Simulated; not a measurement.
The relaxed structure here is a generated cell of Be: the first start was made by a random draw of sites in a space group, and the end was not matched to a known phase here, so it may be hypothetical. Known forms of Be include space group No. 194.

One stationary structure of Be. Space group Fm-3m (No. 225), fcc (Cu type). Method: r2SCAN (plane waves to 500 eV, PAW, scalar-relativistic).

```cif
data_Be4
_chemical_formula_sum 'Be4'
_space_group_name_H-M_alt 'Fm-3m'
_space_group_IT_number 225
_space_group_name_Hall '-F 4 2 3'
_cell_length_a 3.15801
_cell_length_b 3.15801
_cell_length_c 3.15801
_cell_angle_alpha 90.000
_cell_angle_beta 90.000
_cell_angle_gamma 90.000
loop_
_atom_site_label
_atom_site_type_symbol
_atom_site_symmetry_multiplicity
_atom_site_Wyckoff_symbol
_atom_site_fract_x
_atom_site_fract_y
_atom_site_fract_z
_atom_site_occupancy
Be1 Be 4 a 0.00000 0.00000 0.00000 1
```
(The calculation used a cell of 1 atom; values per cell refer to that cell.)

- Volume per atom = 7.87 Å³
- Band gap = zero (metallic)
- Density of states at the Fermi level = about 0.13 states/eV/atom (0.05 eV Fermi–Dirac broadening, 25×25×25 k-mesh)
- Shortest distances = Be–Be 2.23 Å
- k-mesh = 25×25×25

No spin polarisation in the result.

The run could not lose the symmetry of its start: the end is stationary, and may be a saddle point rather than a minimum.
